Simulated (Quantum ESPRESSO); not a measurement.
Field gradients of Na$_{3}$PS$_{4}$ from PBE PAW (JTH datasets; density from pw.x of a modified build of Quantum ESPRESSO, gradients reconstructed from it by a script), 30 Ha, k-mesh 5×5×5 through Γ:

```
Na3PS4
1.0
   -3.47334     3.47334     3.47334
    3.47334    -3.47334     3.47334
    3.47334     3.47334    -3.47334
Na P S
3 1 4
Direct
  0.00000   0.50000   0.50000
  0.50000   0.00000   0.50000
  0.50000   0.50000   0.00000
  0.00000   0.00000   0.00000
  0.33503   0.00000   0.00000
  0.00000   0.00000   0.33503
  0.00000   0.33503   0.00000
  0.66497   0.66497   0.66497
```
The cell was made here from a computed Materials Project entry: S5 and its equivalents moved by 0.04 Å along (0.58, -0.58, -0.58), space group kept. The parent is Na3PS4 in I-43m; whether this form has been observed was not checked. Stability against distortions was not tested.

Vzz is the sum of three terms, each taken along its main axis: the smooth valence density, the ions (nucleus and frozen core) with the augmentation charges of all other spheres, and the all-electron minus smooth density in the atom's own sphere. The split hangs on the datasets.  Cores are frozen. Against all-electron runs on small test molecules, this scheme's |Vzz| missed by −3 % on S. Na had no test against all-electron runs.

```tsv
site	smooth valence density	ions and other spheres	own sphere	Vzz (a.u.)
Na (atoms 1, 2, 3)	-0.125	0.116	…	…
S (atoms 5, 6, 7, 8)	-0.047	0.181	…	…
```

Task: Fill in the missing entries.

Result: 
- Na (atoms 1, 2, 3), own sphere: -0.113
- Na (atoms 1, 2, 3), Vzz (a.u.): -0.122
- S (atoms 5, 6, 7, 8), own sphere: 1.641
- S (atoms 5, 6, 7, 8), Vzz (a.u.): 1.775
